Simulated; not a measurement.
K2NaFeF6 in space group Fm-3m (No. 225; K on 8c, Na on 4b, Fe on 4a, F on 24e) at seven volumes, r²SCAN in a plane-wave PAW code, atoms relaxed at each in a fixed cubic cell. One row is withheld.

```tsv
V (Å³/atom)	P (GPa)	gap on the k-mesh (eV)
12.948	6.20	2.70
13.374	3.74	2.73
13.801	?	?
14.228	0.01	2.79
14.655	-1.38	2.81
15.082	-2.50	2.83
15.509	-3.44	2.84
```

Question: Fit the shown pressures and predict the withheld one.

Answer: P = (3/2)B₀(x^(7/2) − x^(5/2))[1 + (3/4)(B′ − 4)(x − 1)] with x = (V₀/V)^(2/3). Least squares on the six rows gives V₀ = 14.231 Å³/atom, B₀ = 50.7 GPa, B′ = 5.49. At V = 13.801, x = 1.0207 and P = 1.69 GPa. The run itself gave 1.69 GPa.

Question: Do the same for the gap.

Answer: A parabola in y = ln(V/V₀) gives E_g = 2.79 + (0.8)y + (-2)y² eV; at y = -0.0307 that is 2.76 eV. The run gave 2.76 eV.

The workflow started from a Materials Project entry (that database holds measured and hypothetical structures alike); the Crystallography Open Database copy checked does not list it. Whether it is the stable phase at ambient conditions was not checked. The cell was relaxed with r²SCAN under the symmetry of its start; its stability against distortions is not shown here. The final state is ferromagnetic, chosen from 3 collinear starts compared on coarse meshes (ties went to the first, and starts can fall back to one state), not a proven ground state. Other orbital occupations within this spin state were not tried. No Hubbard U is applied.

Potentials: the later of the program's two PAW sets.
